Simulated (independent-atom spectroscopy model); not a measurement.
**X-ray reflectivity of ZrO₂ / InSb / Ir / GaN**

Model calculation of the specular X-ray reflectivity by Parratt recursion with Névot-Croce roughness and Henke factors; no beam divergence or background; θ is the grazing angle of incidence, not 2θ. Photon energy 10000 eV; layers from the top.

```csv
layer,density (g/cm³),thickness (nm),roughness of its top (nm)
ZrO₂,5.57,6.72,0.96
InSb,5.02,3.08,0.72
Ir,20.88,10.4,0.28
GaN,6.15,substrate,0.82
```

```tsv
θ (°)	log₁₀ R
0.09	-0.01
0.13	-0.02
0.17	-0.02
0.21	-0.03
0.25	-0.05
0.29	-0.10
0.33	-0.20
0.37	-0.28
0.41	-0.24
0.45	-0.29
0.49	-0.53
0.53	-1.21
0.57	-2.35
0.61	-1.87
0.65	-1.61
0.69	-1.57
0.73	-1.73
0.77	-2.13
0.81	-2.66
0.85	-2.66
0.89	-2.53
0.93	-2.51
0.97	-2.56
1.01	-2.67
1.05	-2.88
1.09	-3.17
1.13	-3.32
1.17	-3.26
1.21	-3.20
1.25	-3.22
1.29	-3.29
1.33	-3.40
1.37	-3.55
1.41	-3.69
1.45	-3.76
1.49	-3.76
1.53	-3.75
1.57	-3.77
1.61	-3.83
1.65	-3.92
1.69	-4.02
1.73	-4.10
1.77	-4.17
1.81	-4.20
1.85	-4.23
1.89	-4.27
1.93	-4.32
1.97	-4.38
2.01	-4.45
2.05	-4.52
2.09	-4.57
2.13	-4.62
2.17	-4.66
2.21	-4.71
2.25	-4.76
2.29	-4.81
2.33	-4.86
2.37	-4.92
2.41	-4.97
2.45	-5.02
```

The reflectivity stays below one half from 0.49° on. Away from its ends the grid shows 4 minima deeper than 0.02 in log₁₀ R, and log₁₀ R is -5.0 at 2.45°.
